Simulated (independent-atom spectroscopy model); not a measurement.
Photoelectron survey of SmYFe₁₇

Material: SmYFe₁₇, density 7.595 g/cm³ (from a DFT-relaxed cell). Simulated without chemical shifts from Dirac-Slater cross sections, dipole angular factors and TPP-2M paths; analyser transmission is flat. The TPP-2M gap parameter is set to 0, which shortens the paths if the solid is an insulator. At this photon energy non-dipole terms are ignored and TPP-2M is extrapolated. Listed are full shells bound by more than 14 eV, with kinetic energy above 150 eV and area above 1 % of the strongest (a doublet is listed only if both partners pass the cuts on binding and kinetic energy, and then whole if its stronger partner passes 1 %); Auger lines and the 2s levels of N, O and F are left out, and shallow levels are bands in real solids.

Conditions: photon energy 9251.7 eV, 54.7° between source and analyser.

```
binding energy (eV)  assignment  relative intensity
               52.7       Fe 3p                 1.8
               91.3       Fe 3s                 3.4
              247.4    Sm 4p3/2                 1.1
              265.6    Sm 4p1/2                0.65
              706.8    Fe 2p3/2                 8.7
              719.9    Fe 2p1/2                 4.7
              844.6       Fe 2s                22.1
             1083.4    Sm 3d5/2                 1.9
             1110.9    Sm 3d3/2                 1.4
             1419.8    Sm 3p3/2                 4.6
             1541.0    Sm 3p1/2                 2.7
             1723.0       Sm 3s                 2.7
             2080.0     Y 2p3/2                 3.5
             2156.0     Y 2p1/2                 2.0
             2373.0        Y 2s                 3.8
             6716.0    Sm 2p3/2                11.5
             7112.0       Fe 1s               100.0
             7312.0    Sm 2p1/2                 5.6
             7737.0       Sm 2s                 3.1
```

Question: How do the shares of the listed intensity compare with the atomic fractions?

Answer: Fe: 76.0 % of the intensity, 89.5 % of the atoms; Sm: 19.0 % of the intensity, 5.3 % of the atoms; Y: 5.0 % of the intensity, 5.3 % of the atoms. Subshell cross sections and mean free paths differ from peak to peak.
